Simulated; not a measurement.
Relaxed hypothetical PtSe2 (2H-MoS2 type, space group P6_3/mmc):

```
PtSe2
1.0
    3.57086     0.00000     0.00000
   -1.78543     3.09246     0.00000
    0.00000     0.00000    10.96663
Pt Se
2 4
Direct
  0.33333   0.66667   0.75000
  0.66667   0.33333   0.25000
  0.33333   0.66667   0.11121
  0.66667   0.33333   0.61121
  0.66667   0.33333   0.88879
  0.33333   0.66667   0.38879
```

In each cell atom 3 (Se, nearest neighbour Pt at 2.563 Å; its periodic images, 3.6 Å or more away, move with it) moves by s·(0.697, -0.402, 0.594) (towards the nearest neighbour), the rest being held.

Method: PBE-D3(BJ) (plane waves to 420 eV, PAW, scalar-relativistic). k mesh 12×12×4 (Γ-centred), Fermi-Dirac smearing 0.05 eV. Energies are smeared free energies. With partly filled bands, energies and forces of such displacements shift with the k mesh and the smearing. F∥ is the force on the atom along that direction. PtSe2 is run without spin polarisation. PtSe2 was placed on the 2H-MoS2 prototype; in this space group it isn't among the measured cells at hand, so it is a hypothetical phase, unless it forms under other conditions; the measured ambient cells at hand have space group No. 164. PtSe2 was relaxed with its symmetry unable to fall. Spin-orbit coupling is left out, though Pt is heavy. The zero of ΔE is the undisplaced structure.

Task: Give the computed ΔE (eV/cell) and F∥ (eV/Å) at s (Å) = -0.208, -0.156, -0.104, -0.052, 0.104, 0.156, 0.208, 0.260.

Result: 
```tsv
s (Å)	ΔE (eV/cell)	F∥ (eV/Å)
-0.208	0.051	0.385
-0.156	0.032	0.341
-0.104	0.016	0.272
-0.052	0.005	0.165
0.104	0.025	-0.539
0.156	0.063	-0.947
0.208	0.126	-1.471
0.260	0.219	-2.141
```

(A displaced cell: forces are minus the slopes of the energy, force constants its curvatures, and phonons follow from these.)
